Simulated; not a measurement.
Relaxed PbS (rock salt):

```
CELL_PARAMETERS angstrom
      0.00000     6.00918     6.00918
      3.00459     3.00459     6.00918
      3.00459     3.00459     0.00000
ATOMIC_POSITIONS crystal
  Pb 0.00000 0.00000 0.00000
  Pb 0.50000 0.00000 0.00000
  S  0.00000 0.50000 0.50000
  S  0.50000 0.50000 0.50000
```

The atoms are displaced by Q × the pattern below (from a DFPT mode at X = (0.5, 0.5, 0.0), largest move 1; Q in Å), at fixed cell. It is one choice among 2 degenerate patterns. (q is in reciprocal vectors of the primitive cell; the cell shown is doubled to hold the pattern.)

```tsv
atom	x	y	z
Pb1	0.000	1.000	0.000
Pb2	0.000	-1.000	0.000
S3	0.000	0.088	0.000
S4	0.000	-0.088	0.000
```

Calculation: PBE (plane waves to 420 eV, PAW, scalar-relativistic). k mesh 10×10×10 (Γ-centred), Fermi-Dirac smearing 0.05 eV. The energy includes the smearing's −TS. PbS was relaxed with its symmetry unable to fall. Spin-orbit coupling is left out, though Pb is heavy. The relaxation of PbS began in P3_121 and ended in this group. The zero of ΔE is the undisplaced structure.

```tsv
Q (Å)	ΔE (eV/cell)
-0.100	0.0108
-0.067	0.0046
-0.033	0.0011
0.000	0.0000
0.033	0.0011
0.067	0.0046
0.100	0.0108
```

### Question
Which DFPT wavenumber at X = (0.5, 0.5, 0.0) belongs to this mode?
(A) 36 cm⁻¹
(B) 105 cm⁻¹
(C) 84 cm⁻¹

### Answer
A, 36 cm⁻¹. The curvature of the scan gives 36 cm⁻¹

(A displaced cell: forces are minus the slopes of the energy, force constants its curvatures, and phonons follow from these.)
